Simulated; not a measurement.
# The Ra–Ge convex hull from a few structure types

Computed with an electronic-structure code (plane waves, PAW, 600 eV cutoff): PBEsol, scalar-relativistic, spin polarisation where moments were expected, Gaussian smearing of 0.05 eV.

Each composition is taken in the lowest of the structure types tried and kept, relaxed to zero pressure.

**Question.** Which of these cells lie on the convex hull that they form with the elements, and how far above it do the rest lie?
- Ra2Ge, the antifluorite start (final group Fm-3m), E_f = -0.331 eV/atom
- RaGe, the CsCl-type start (final group Pm-3m), E_f = -0.206 eV/atom
- RaGe2, the AlB2-type start (final group P6/mmm), E_f = -0.395 eV/atom
- RaGe3, the AuCu3-type start (final group Pm-3m), E_f = 0.076 eV/atom

**Answer.** On the hull of this list: Ra2Ge, RaGe2.
```
phase    started as  fraction of Ge  E_f (eV/atom)  above this hull (meV/atom)  V (Å³/atom)                 gap (eV)
Ra2Ge  antifluorite           0.333         -0.331                           0        43.99  semimetal (overlap 0.5)
 RaGe     CsCl-type           0.500         -0.206                         157        33.98                    metal
RaGe2     AlB2-type           0.667         -0.395                           0        29.04                    metal
RaGe3    AuCu3-type           0.750          0.076                         372        25.31                    metal
```

Worked for RaGe (fraction 0.500): its neighbours on the hull are Ra2Ge (0.333) and RaGe2 (0.667). By the lever rule a mixture of the same composition has 50 % of its atoms in Ra2Ge and 50 % in RaGe2, with energy 1/2 × (-0.331) + 1/2 × (-0.395) = -0.3630 eV/atom. RaGe in this structure (CsCl-type start) has -0.206 eV/atom, so at 0 K this cell would gain 157 meV/atom by parting into the two, although it is stable against the elements. The deepest point listed is RaGe2, at -0.40 eV/atom (-38 kJ per mole of atoms).

The heights belong to these structures, most of them trial ones, not to the formulas: a lower structure of the same formula would bring its entry down, perhaps onto the hull, while missing compounds would lift the others. So a place on this hull is no proof of stability, nor a place above it proof that the compound can't form. Spin–orbit coupling is left out, which matters for the heaviest elements here. The PAW datasets are PBE ones. Semimetal marks a closed-shell electron count whose filled and empty bands touch or overlap (in eV, over the k-mesh); semilocal functionals overstate such overlaps, so the smaller ones may in fact be gaps. In RaGe the metal gives fewer electrons than the anions want; such holes in the anion p band tend to pair the anions or to polarise, which a symmetric cell run without spin polarisation may not show, so these metals and their energies are less sure. E_f is the formation energy from the elements run alike, at 0 K, without zero-point energy; it is good to about 0.01 eV/atom as a calculation.

All runs used the PAW datasets of the set soft_2.

Wall times: PBEsol single point (16 runs, 2 to 4 atoms), 1.4 to 30 s each; PBEsol fixed-volume relaxation (4 runs, 3 atoms), 12 to 13 s each. They ran on 4 threads of Arm Neoverse V1 or Arm Neoverse V2 (where recorded). The times give a sense of scale, and aren't a controlled comparison. Some hosts were shared with other jobs. The program was a development build.
